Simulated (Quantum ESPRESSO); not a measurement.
```cif
data_B2N2
_chemical_formula_sum 'B2 N2'
_space_group_name_H-M_alt 'P-6m2'
_space_group_IT_number 187
_space_group_name_Hall 'P -6 2'
_cell_length_a 2.50223
_cell_length_b 2.50223
_cell_length_c 6.76565
_cell_angle_alpha 90.000
_cell_angle_beta 90.000
_cell_angle_gamma 120.000
loop_
_atom_site_label
_atom_site_type_symbol
_atom_site_symmetry_multiplicity
_atom_site_Wyckoff_symbol
_atom_site_fract_x
_atom_site_fract_y
_atom_site_fract_z
_atom_site_occupancy
B1 B 1 a 0.00000 0.00000 0.00000 1
B2 B 1 d 0.33333 0.66667 0.50000 1
N1 N 1 c 0.33333 0.66667 0.00000 1
N2 N 1 f 0.66667 0.33333 0.50000 1
```

The geometry is that of Materials Project entry mp-604884, symmetrised and not relaxed again.

**Question.** What does norm-conserving PBEsol (Quantum ESPRESSO, 84 Ry, scalar-relativistic) give for the electronic structure near the Fermi level?

**Answer.** The PBEsol gap is indirect, 4.32 eV, from H to M; the smallest direct gap is 4.47 eV. Another valence extremum on the path lies within 0.02 eV, too close to call. 

This is not the ordinary phase of the substance; no match was found in the copy of COD used, and its stability was not checked.

The distance between layers or molecules is the database entry's, not relaxed here. Functionals without dispersion can leave it too large, which widens gaps and weakens the response across layers: the numbers belong to this cell.
